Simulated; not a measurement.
Ti2CF2:
```yaml
crystal:
  lattice:
    - [2.97610, 0.00000, 0.00000]
    - [-1.48805, 2.57738, 0.00000]
    - [0.00000, 0.00000, 36.00000]
  atoms:
    - { symbol: F, position: [0.00000, 0.00000, 0.42964] }
    - { symbol: Ti, position: [0.66667, 0.33333, 0.46655] }
    - { symbol: C, position: [0.00000, 0.00000, 0.50000] }
    - { symbol: Ti, position: [0.33333, 0.66667, 0.53345] }
    - { symbol: F, position: [0.00000, 0.00000, 0.57036] }
```
Free-standing layer in the xy plane with vacuum along z and no interaction between images.

Relaxed with PBE. Special points in fractions of this cell's reciprocal vectors: Γ (0.000, 0.000, 0.000); M (0.500, 0.000, 0.000); K (0.333, 0.333, 0.000).

Problem. List the band energies nearest the Fermi level at these points for the unnamed program at the PBE level (PAW).

Solution. In eV from the Fermi level; about four levels below and three above (degenerate sets whole), none deeper than 8.9 eV; points with the same levels are listed once.

```json
[
 {"k": "Γ", "below": "-3.54 -2.70 -2.70 -0.13", "above": "0.53 0.53 1.12 1.12"},
 {"k": "M", "below": "-5.15 -2.98 -2.75 -1.72", "above": "1.56 2.06 2.38"},
 {"k": "K", "below": "-6.28 -4.44 -4.44 -2.79", "above": "0.04 0.04 1.77 1.77"}
]
```

Space group P-3m1 (M2XT2 MXene (hcp sites)-type). The layer was typed in or built on a layer type; whether it exists free-standing was not checked. The PBE relaxation kept the symmetry of its start; whether a distortion lowers the energy is not shown. No spin polarisation was allowed. Without spin polarisation and U, an open-shell compound can come out a false metal.

Potentials: the later of the program's two PAW sets.
